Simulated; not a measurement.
A starting guess for YSiNO₂:

```
CELL_PARAMETERS angstrom
      3.52000     0.00000     0.00000
      0.00000     3.52000     0.00000
      0.00000     0.00000     3.95000
ATOMIC_POSITIONS crystal
  Y  0.00000 0.00000 0.00000
  Si 0.50000 0.50000 0.54500
  N  0.50000 0.50000 0.00070
  O  0.50000 0.00000 0.47300
  O  0.00000 0.50000 0.47300
```

**Question.** What pressure and largest force component does DFT-r²SCAN with PAW potentials find here?

**Answer.** -4.0 GPa and 2.04 eV/Å.

**Question.** Cell and atoms are relaxed under the start's symmetry. What changes?

**Answer.** The volume shrinks by 3.3 % and the energy changes by -70 meV/atom; space group P4/mmm (from P4mm). Structure at the end of this first relaxation, on a coarse k-mesh:
```
CELL_PARAMETERS angstrom
      3.57827     0.00000     0.00000
      0.00000     3.57827     0.00000
      0.00000     0.00000     3.69661
ATOMIC_POSITIONS crystal
  Y  0.00000 0.00000 0.99848
  Si 0.50000 0.50000 0.49839
  N  0.50000 0.50000 0.99831
  O  0.50000 0.00000 0.49826
  O  0.00000 0.50000 0.49826
```

The start of the workflow was typed in or built on a structure type; neither database checked (COD, Materials Project) lists it. COD files the formula under space group No. 15, 63. Whether it is the stable phase at ambient conditions was not checked. The cell was relaxed with r²SCAN under the symmetry of its start; its stability against distortions is not shown here. The run is not spin-polarised.

Potentials: the later of the program's two PAW sets.
